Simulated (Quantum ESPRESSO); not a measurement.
Space group C222₁ (No. 20); a = 4.981 Å, b = 10.192 Å, c = 5.522 Å, α = 90.00°, β = 90.00°, γ = 90.00°

```tsv
atom	site	symmetry	x	y	z
P	8c	1	0.3198	0.3177	0.1342
P	8c	1	0.2888	0.0185	0.1974
Fe	4b	.2.	0.0000	0.1734	0.2500
```
(The calculation used a cell of 10 atoms; values per cell refer to that cell.)

The geometry is that of Materials Project entry mp-568328, symmetrised and not relaxed again.

Question: What does PBEsol (pw.x of Quantum ESPRESSO, ONCV potentials, without SOC) give for the electronic structure near the Fermi level?

Answer: The PBEsol gap is indirect, 0.77 eV, from Y to 25 % of the way from T to Y; the smallest direct gap is 1.05 eV. 

The runs are not spin-polarised; magnetic order was not tried.

Letters of k points follow the standard setting of the lattice, whose axes may be ordered differently from the printed cell.
